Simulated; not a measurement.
BaZrO₃ (cubic perovskite), relaxed with PBE (plane waves, PAW): a = 4.2272 Å, b = 4.2272 Å, c = 4.2272 Å, α = 90.00°, β = 90.00°, γ = 90.00°.

```
Quantity                              Value
------------------------------------  -----
gap (eV)                               3.18
ΔH_f (eV/atom)                        -3.27
B₀ by P(V) fit (GPa)                    149
K_Hill (GPa)                            150
G_Hill (GPa)                           91.9
ε∞                                     4.87
ε0                                     80.4
highest Γ mode, no LO–TO term (cm⁻¹)    472
Θ_D (K)                                 519
```

Question: The same phase is relaxed and computed with r²SCAN in the same code. What are the cell and these values now?

Answer: a = b = c = 4.205 Å, α = β = γ = 90.00°.

* **gap (eV)**: 3.73
* **ΔH_f (eV/atom)**: -3.57
* **B₀ by P(V) fit (GPa)**: 163
* **K_Hill (GPa)**: 163
* **G_Hill (GPa)**: 101
* **ε∞**: 4.48
* **ε0**: 54.1
* **highest Γ mode, no LO–TO term (cm⁻¹)**: 495
* **Θ_D (K)**: 542

Unstable at this level: BaZrO3, cubic perovskite with PBE. All cells were relaxed under the symmetry of their starts (and spin orders); stability against distortions was not tested throughout. Rows with no word on spin ran without spin polarisation. Scalar-relativistic: spin–orbit coupling is off unless named, which matters more the heavier the elements.

Potentials: the later of the program's two PAW sets.

The program is a plane-wave DFT code.

Formation energies count from the lowest solids of the elements computed at the same level, not from gases.
